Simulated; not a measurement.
CoGe:
```yaml
crystal:
  lattice:
    - [5.86961, 1.87798, 0.00000]
    - [-5.86961, 1.87798, 0.00000]
    - [-0.80403, 0.00000, 4.86117]
  atoms:
    - { symbol: Co, position: [0.00000, 0.00000, 0.00000] }
    - { symbol: Co, position: [0.00000, 0.00000, 0.50000] }
    - { symbol: Co, position: [0.80409, 0.19591, 0.67441] }
    - { symbol: Co, position: [0.19591, 0.80409, 0.32559] }
    - { symbol: Ge, position: [0.81693, 0.18307, 0.18225] }
    - { symbol: Ge, position: [0.18307, 0.81693, 0.81775] }
    - { symbol: Ge, position: [0.56958, 0.43042, 0.28042] }
    - { symbol: Ge, position: [0.43042, 0.56958, 0.71958] }
```

Relaxed with PBE. Special points in fractions of this cell's reciprocal vectors: Γ (0.000, 0.000, 0.000); C (0.276, 0.276, 0.000); C2 (-0.276, 0.724, 0.000); Y2 (-0.500, 0.500, 0.000); M2 (-0.500, 0.500, 0.500); D (-0.266, 0.734, 0.500); D2 (0.266, 0.266, 0.500); A (0.000, 0.000, 0.500); L2 (0.000, 0.500, 0.500); V2 (0.000, 0.500, 0.000).

Task: List the band energies nearest the Fermi level at these points for PBE (plane waves, PAW).

Result: In eV from the Fermi level; about four levels below and three above (degenerate sets whole), none deeper than 8.9 eV; points with the same levels are listed once.

```json
[
 {"k": "Γ", "below": "-0.83 -0.47 -0.46 -0.17", "above": "0.57 0.92 0.94"},
 {"k": "C", "below": "-0.56 -0.54 -0.47 -0.47", "above": "0.58 1.53 1.58"},
 {"k": "Y2", "below": "-0.47 -0.40 -0.35 -0.24", "above": "0.43 1.23 2.05"},
 {"k": "M2", "below": "-1.00 -0.90 -0.74 -0.41", "above": "0.32 0.90 1.18"},
 {"k": "D", "below": "-0.59 -0.54 -0.53 -0.06", "above": "1.11 1.13 2.56"},
 {"k": "A", "below": "-0.89 -0.78 -0.70 -0.42", "above": "0.11 0.64 1.61"},
 {"k": "L2", "below": "-0.64 -0.52 -0.47 -0.09", "above": "0.84 1.40 2.43"},
 {"k": "V2", "below": "-0.65 -0.56 -0.48 -0.47", "above": "0.55 1.40 1.84"}
]
```

Space group C2/m. The first step of the workflow began from a Materials Project structure, measured or hypothetical; the Crystallography Open Database copy checked does not list it. Its standing as an ambient phase is unchecked. The PBE relaxation kept the symmetry of its start; its stability against distortions is not shown here. The run is not spin-polarised. Spin–orbit coupling is left out wherever it is not named.

Potentials: the earlier of the program's two PAW sets.
